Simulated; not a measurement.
Theory: DFT PBE, scalar-relativistic, plane waves, PAW. All cells share a 420 eV cutoff and Γ-centred k meshes spaced about 0.3 Å⁻¹ or finer (0.25 for metals, 2π included). No spin polarisation.

Formation energies are uncorrected and refer to the elements' standard structures at the same level.

These are static total energies at zero pressure. Kohn–Sham gaps at this level usually fall short of measured ones. The reference form of S is held partly by dispersion forces, which this level lacks.

The competitors are the elements and 8 reference phases of this chemical system (from databases or known types: BeS, MgBe, MgBe13, MgBe3, MgBeS2, MgS, MgS2, MgS3), relaxed at the same level; other known phases may be missing.

Question: Suggest a crystal containing Mg, Be and S that lies within 0.1 eV/atom of the hull of database phases or under it, with a gap near 3.7 eV.

Answer: Mg₂BeS₃, space group Cmc2_1 (No. 36), at -1.285 eV/atom against the elements, with a gap of 3.74 eV on its mesh. Mg is surrounded by 4 S at 2.46–2.47 Å; around Be lie 4 S at 2.13–2.15 Å; around S on a site of symmetry 1 lie 1 Be at 2.13 Å and 3 Mg at 2.46–2.47 Å; S on a site of symmetry m is surrounded by 2 Be at 2.13–2.15 Å and 2 Mg at 2.46 Å.

```
Mg Be S
1.0
     5.79846   -3.34551    0.00000
     5.79846    3.34551    0.00000
     0.00000    0.00000    6.13370
Mg Be S
4 2 6
Direct
  0.48885 0.83408 0.49836
  0.51115 0.16592 0.99836
  0.16592 0.51115 0.49836
  0.83408 0.48885 0.99836
  0.15598 0.84402 0.99547
  0.84402 0.15598 0.49547
  0.16611 0.53401 0.09682
  0.46599 0.83389 0.09682
  0.86910 0.13090 0.14618
  0.83389 0.46599 0.59682
  0.53401 0.16611 0.59682
  0.13090 0.86910 0.64618
```

The lowest competing mixture:

```csv
phase,space group,source,share of atoms,ΔE_f (eV/atom)
BeS,F-43m (No. 216),COD,0.3333,-1.070
MgS,Fm-3m (No. 225),textbook type,0.6667,-1.444
```

The candidate lies 34 meV/atom above it (35 meV/atom from unrounded values). The candidate matches no cell in the subsets of the Crystallography Open Database and the Materials Project at hand. Such a margin is small enough for a metastable phase. Phonons aren't part of this comparison. Other answers may fit too; this one was computed.
